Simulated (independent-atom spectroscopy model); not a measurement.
## X-ray reflectivity of Cu / GaAs

Calculated: specular X-ray reflectivity by Parratt recursion with Névot-Croce roughness and Henke factors; no beam divergence or background; θ is the grazing angle of incidence, not 2θ. Photon energy 6930.3 eV; layers from the top.

```
layer  density (g/cm³)  thickness (nm)  roughness of its top (nm)
   Cu             7.89             3.7                       0.88
 GaAs             5.32       substrate                       0.85
```

(θ (°), log₁₀ R): (0.100, -0.01), (0.150, -0.01), (0.200, -0.02), (0.250, -0.02), (0.300, -0.04), (0.350, -0.09), (0.400, -0.54), (0.450, -0.82), (0.500, -1.03), (0.550, -1.22), (0.600, -1.40), (0.650, -1.57), (0.700, -1.74), (0.750, -1.90), (0.800, -2.07), (0.850, -2.24), (0.900, -2.42), (0.950, -2.60), (1.000, -2.78), (1.050, -2.98), (1.100, -3.18), (1.150, -3.39), (1.200, -3.61), (1.250, -3.84), (1.300, -4.07), (1.350, -4.29), (1.400, -4.49), (1.450, -4.65), (1.500, -4.77), (1.550, -4.84), (1.600, -4.90), (1.650, -4.94), (1.700, -4.99), (1.750, -5.05), (1.800, -5.12), (1.850, -5.20), (1.900, -5.29), (1.950, -5.39), (2.000, -5.51), (2.050, -5.63), (2.100, -5.77), (2.150, -5.92), (2.200, -6.08), (2.250, -6.25), (2.300, -6.43), (2.350, -6.63), (2.400, -6.83), (2.450, -7.06), (2.500, -7.29), (2.550, -7.54)

The reflectivity stays below one half from 0.4° on. Away from its ends the grid shows no minima deeper than 0.02 in log₁₀ R, and log₁₀ R is -7.5 at 2.55°.
